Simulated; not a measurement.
```yaml
crystal:
  lattice:
    - [0.0, 3.5726207456, 3.5726207456]
    - [3.5726207456, 0.0, 3.5726207456]
    - [3.5726207456, 3.5726207456, 0.0]
  atoms:
    - { symbol: Ra, position: [0.5, 0.5, 0.5] }
    - { symbol: Se, position: [0.0, 0.0, 0.0] }
basis:
  ecutwfc: 600
  ecutrho_ratio: 5
kpoints:
  mp_grid: { grid: [6, 6, 6] }
hamiltonian:
  xc: pbe
scf:
  occupations: { method: gaussian, width: 0.05 }
output:
  forces: true
  stress: true
  eigenvalues: true
```

Q: What does this input ask for?

A: It asks for a single-point calculation of RaSe with PBE (scalar-relativistic), a cutoff of 600 eV (density cutoff 5 times that), a Γ-centred 6×6×6 mesh and Gaussian smearing of 0.05 eV, without spin polarisation. Forces, stress and eigenvalues are wanted.

Q: How large is the problem?

A: 36 valence electrons, 3071 plane waves at Γ, 48 symmetry operations and 16 irreducible k-points; it took 8 SCF iterations in all.

The start was a prototype's sites filled with these elements, not a measured cell.

Cost: the PBE single point behind this (2 atoms in its input) needed 4.5 s of wall time on 2 threads (processor not recorded). The program was a development build.
